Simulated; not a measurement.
Unnamed-code input:

Unnamed-code input:
```yaml
crystal:
  lattice:
    - [3.9261249868, 0.0, 0.0]
    - [0.0, 3.9261249868, 0.0]
    - [0.0, 0.0, 8.0247669496]
  atoms:
    - { symbol: Ti, position: [0.0, 0.5, 0.7176908855] }
    - { symbol: Ti, position: [0.5, 0.0, 0.2823091145] }
    - { symbol: Sn, position: [0.0, 0.0, 0.0] }
    - { symbol: Sn, position: [0.5, 0.5, 0.0] }
    - { symbol: Se, position: [0.5, 0.0, 0.6178891935] }
    - { symbol: Se, position: [0.0, 0.5, 0.3821108065] }
kpoints:
  mp_grid: { grid: [11, 11, 5] }
basis: { xc_grid: 2 }
hamiltonian:
  xc: pbe
  pseudopotentials: { paw: { folder: ./paw }, kind: paw }
scf:
  occupations: { method: gaussian, width: 0.05 }
relax:
  f_tol: 0.01
  max_steps: 60
  cell: { stress_tol: 0.008 }
output: { eigenvalues: true }
```

Output (shortened):

```
Relaxation: its limit of steps is 60 (relax.max_steps)
Pseudopotentials: kind: paw
Pseudopotential: Ti, paw, valence charge 12
Pseudopotential: Sn, paw, valence charge 14
Pseudopotential: Se, paw, valence charge 16
Functional definition: PBE
Crystal: 6 atoms, lattice volume = 123.697 Å³
Basis set: ecut = 420 eV, 2435 PW (Γ), exchange–correlation on 54×54×108 points (8 copies of the dense FFT grid, shifted against one another)
Bands: 51, of which v1, the nominal top of the filled ones, is band 42 counted from 1 (41 counted from 0)
Symmetry: 16 space group operations
Space group: P4/nmm (ITA 129), of the structure as read, at distance tolerance 5.0e-5 Å
k-points: 63 of 605
Initial density: superposition of atomic densities (chi_scale 0.1, normalization cell, long waves kept (reshape's long-wave potential 0.49 eV rms))
Initial wavefunctions: pseudopotential atomic-orbital guess
Eigensolver: davidson
Functional: x = pbe(κ = 0.804, μ = 0.2195149727645171), c = pbe(β = 0.06672455060314922)
all-band conjugate gradients solve this SCF's bands
SCF 1 converged in 11 iterations: F = -27989.053042 eV  dr2 = 1.51e-8
relax step   1: F+E_penalty+E_count = -27989.05304160 eV  Δ(F+E_penalty+E_count) = +0.000e0 eV  max|allowed force component| = 3.319e-2 eV/Å  Δτ_max = 0.0000 Å  P = -0.053 GPa  Ω = 123.697 Å³  (11 SCF iters, dr2 threshold 1.00e-7 eV, accepted)
density extrapolation: transplant  |δρ|_rms = 3.161e-2 e/Å³  SAD shift = 2.804e-2 e/Å³
Crystal: 6 atoms, lattice volume = 123.735 Å³
Basis set: ecut = 420 eV, 2419 PW (Γ), exchange–correlation on 54×54×108 points (8 copies of the dense FFT grid, shifted against one another)
Initial density: handed on by an earlier stage of this run
Initial wavefunctions: those handed on with the density
SCF 2 converged in 7 iterations: F = -27989.052581 eV  dr2 = 2.61e-8
relax step   2: F+E_penalty+E_count = -27989.05258058 eV  Δ(F+E_penalty+E_count) = +4.610e-4 eV  max|allowed force component| = 5.468e-2 eV/Å  Δτ_max = 0.0088 Å  P = -0.079 GPa  Ω = 123.735 Å³  energy of the carried Pulay correction = -4.261e-6 eV  (7 SCF …
density extrapolation: transplant  |δρ|_rms = 3.152e-2 e/Å³  SAD shift = 2.504e-2 e/Å³
Crystal: 6 atoms, lattice volume = 123.618 Å³
SCF 3 converged in 11 iterations: F = -27989.053249 eV  dr2 = 1.23e-12
relax step   3: F+E_penalty+E_count = -27989.05324939 eV  Δ(F+E_penalty+E_count) = -2.078e-4 eV  max|allowed force component| = 9.768e-3 eV/Å  Δτ_max = 0.0039 Å  P = +0.001 GPa  Ω = 123.618 Å³  energy of the carried Pulay correction = +9.072e-6 eV  (11 SCF iters, accepted)
density extrapolation: transplant  |δρ|_rms = 3.159e-2 e/Å³  SAD shift = 1.839e-2 e/Å³
Crystal: 6 atoms, lattice volume = 123.630 Å³
SCF 4 converged in 8 iterations: F = -27989.053222 eV  dr2 = 2.07e-10
relax step   4: F+E_penalty+E_count = -27989.05322205 eV  Δ(F+E_penalty+E_count) = +2.735e-5 eV  max|allowed force component| = 1.647e-2 eV/Å  Δτ_max = 0.0030 Å  P = -0.005 GPa  Ω = 123.630 Å³  energy of the carried Pulay correction = +7.696e-6 eV  (8 SCF …
density extrapolation: transplant  |δρ|_rms = 3.159e-2 e/Å³  SAD shift = 1.172e-2 e/Å³
Crystal: 6 atoms, lattice volume = 123.620 Å³
SCF 5 converged in 10 iterations: F = -27989.053265 eV  dr2 = 3.48e-13
relax step   5: F+E_penalty+E_count = -27989.05326473 eV  Δ(F+E_penalty+E_count) = -1.534e-5 eV  max|allowed force component| = 1.033e-4 eV/Å  Δτ_max = 0.0011 Å  P = +0.000 GPa  Ω = 123.620 Å³  energy of the carried Pulay correction = +8.842e-6 eV  (10 SCF iters, accepted)
Crystal: 6 atoms, lattice volume = 123.620 Å³
Initial wavefunctions: pseudopotential atomic-orbital guess (no wavefunctions were taken with the density)
SCF 6 converged in 10 iterations: F = -27989.053259 eV  dr2 = 6.87e-17
relax step   6: F+E_penalty+E_count = -27989.05325865 eV  Δ(F+E_penalty+E_count) = +6.075e-6 eV  max|allowed force component| = 1.085e-4 eV/Å  Δτ_max = 0.0000 Å  P = +0.000 GPa  Ω = 123.620 Å³  stress off target by 1.19e-3 GPa  SCF on the basis re-selected at …
SCF converged after 10 iterations
Stability not checked: this state was not tested for a lower state beside it, because too few of the mixer's solves of this state at the end of the SCF gave a …
Free energy (F): -27989.053259 eV
Harris-Foulkes:  -27989.053259 eV  (|F-HF|=0.00e0)
Internal energy: -27989.049943 eV  (E = F + TS)
E sigma→0 (E₀):  -27989.051601 eV
Entropy (-TS):   -0.003315 eV (-0.553 meV/atom)
Fermi energy:    12.511291 eV
--- Per-component energies (eV) ---
  E_band       = -1125.573903
  E_kinetic    = 1118.351189
  E_local      = -8372.761195  (includes V_loc(G=0)·N_el)
  E_nonlocal   = -295.503177
  E_hartree    = 4214.799667
  E_xc         = -655.067308
  E_vxc        = -633.720650  (∫ρ·V_xc dr)
  E_paw        = -15084.184037  (= ΣΔE_a)
  E_vpaw       = -1371.539034  (= ΣTr[D̂ρ^β])
  E_aug_tail   = -0.000371  (compensation charges beyond the density's cutoff)
  E_ewald      = -8914.684712
  E_smearing   = -0.003315  (= −TS)
  E_closure    = 0.000000  (closes the sum)
  Σ components = -27989.053259   (vs F -27989.053259, Δ=0.00e0)
--- Forces (eV/Å), atoms counted from 1 ---
  atom   1  Ti     0.00000000     0.00000000     0.00005723
  atom   2  Ti     0.00000000     0.00000000    -0.00005723
  atom   3  Sn     0.00000000     0.00000000     0.00000000
  atom   4  Sn     0.00000000     0.00000000     0.00000000
  atom   5  Se     0.00000000     0.00000000    -0.00010852
  atom   6  Se     0.00000000     0.00000000     0.00010852
  max |Σ_I F_I| component: 0.00e0 eV/Å
--- Stress (GPa, compression-positive) ---
       -0.000407       0.000000       0.000000
        0.000000      -0.000407       0.000000
        0.000000       0.000000       0.001193
  P = ⅓ Tr σ = 0.0001 GPa (0.001 kbar)
  The stress holds the Pulay correction. Without it, at fixed plane waves, as pw.x and ABINIT print it: P = -0.0182 GPa
  The stress includes an estimate of the error left by incomplete SCF convergence (largest component 0.0000 GPa).
--- Band table (eV; the first three rows and the last of 63) ---
  k-point 0: bands = ["-45.3053", "-45.3051", "-35.5457", "-35.5437", "-35.5419", "-35.5410", "-35.5268", "-35.5268", "-35.5251", "-35.5251", "-35.5235", "-35.5226", "-21.5990", "-21.5990", "-21.5980", "-21.5980", "-21.4548", "-21.4476", "-9.7419", "-9.4583", …
  k-point 1: bands = ["-45.3053", "-45.3051", "-35.5457", "-35.5437", "-35.5419", "-35.5410", "-35.5268", "-35.5268", "-35.5251", "-35.5251", "-35.5235", "-35.5226", "-21.5991", "-21.5991", "-21.5979", "-21.5979", "-21.4545", "-21.4479", "-9.7419", "-9.4583", …
  k-point 2: bands = ["-45.3053", "-45.3051", "-35.5457", "-35.5437", "-35.5419", "-35.5410", "-35.5268", "-35.5268", "-35.5251", "-35.5251", "-35.5235", "-35.5226", "-21.5992", "-21.5992", "-21.5979", "-21.5979", "-21.4540", "-21.4484", "-9.7419", "-9.4583", …
  k-point 62: bands = ["-45.3038", "-45.3038", "-35.5448", "-35.5448", "-35.5409", "-35.5409", "-35.5271", "-35.5270", "-35.5250", "-35.5250", "-35.5229", "-35.5228", "-21.6130", "-21.6130", "-21.6117", "-21.6116", "-21.4483", "-21.4481", "-9.4584", …
  band table: 51 of 51 bands, residual norms ≤ 1.0e-3 eV
--- Relaxed structure (5 steps of the walk, 3 accepted, 1 SCFs on fresh bases) ---
  F+E_penalty+E_count = -27989.05325865 eV   max|allowed force component| = 1.085e-4 eV/Å   (the final SCF, on the basis selected at the relaxed cell)
to start a new deck from the relaxed geometry:
  cell:  # Å, volume = 123.6199 Å³
    - [3.923276916053017, 0.0, 0.0]
    - [0.0, 3.923276916053017, 0.0]
    - [0.0, 0.0, 8.031382807605532]
  atoms:
    - { symbol: Ti, position: [0.0, 0.5, 0.7172830697615236] }
    - { symbol: Ti, position: [0.5, 0.0, 0.2827169302384762] }
    - { symbol: Sn, position: [0.0, 0.0, 0.0] }
    - { symbol: Sn, position: [0.5, 0.5, 0.0] }
    - { symbol: Se, position: [0.5, 0.0, 0.6177601741755329] }
    - { symbol: Se, position: [0.0, 0.5, 0.3822398258244671] }
```

Cost: roughly 2.3 core-minutes on shared cores.

The start of the workflow was typed in or built on a structure type; neither database checked (COD, Materials Project) lists it. Its standing as an ambient phase is unchecked. The cell was relaxed with PBE under the symmetry of its start; its stability against distortions is not shown here. The run is not spin-polarised. Scalar-relativistic: spin–orbit coupling is off unless named, which matters more the heavier the elements.

Potentials: the earlier of the program's two PAW sets.

The unnamed code is a plane-wave DFT program.
